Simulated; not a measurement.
Cs in space group I4_1/amd (No. 141; Cs on 4b) at seven volumes, DFT-PBEsol with PAW potentials, shape and atoms relaxed at each. One row is withheld.

| V (Å³/atom) | P (GPa) |
|---|---|
| 104.395 | 0.20 |
| 107.837 | 0.13 |
| 111.278 | 0.06 |
| 114.720 | 0.00 |
| 118.161 | -0.05 |
| 121.603 | ? |
| 125.045 | -0.14 |

Question: Fit the shown pressures and predict the withheld one.

Answer: P = (3/2)B₀(x^(7/2) − x^(5/2))[1 + (3/4)(B′ − 4)(x − 1)] with x = (V₀/V)^(2/3). Least squares on the six rows gives V₀ = 114.832 Å³/atom, B₀ = 1.9 GPa, B′ = 2.78. At V = 121.603, x = 0.9625 and P = -0.10 GPa. The run itself gave -0.10 GPa.

The workflow started from a Materials Project entry (that database holds measured and hypothetical structures alike); the Crystallography Open Database copy checked does not list it. It is not the phase usual at ambient conditions (space group No. 229). The PBEsol relaxation kept the symmetry of its start; of distortions, only those at the zone centre were tested. Spin–orbit coupling is left out wherever it is not named.

Potentials: the earlier of the program's two PAW sets. The files were generated under PBE; for other functionals the program regenerates the frozen cores, and for LDA and PBEsol the local potential too.
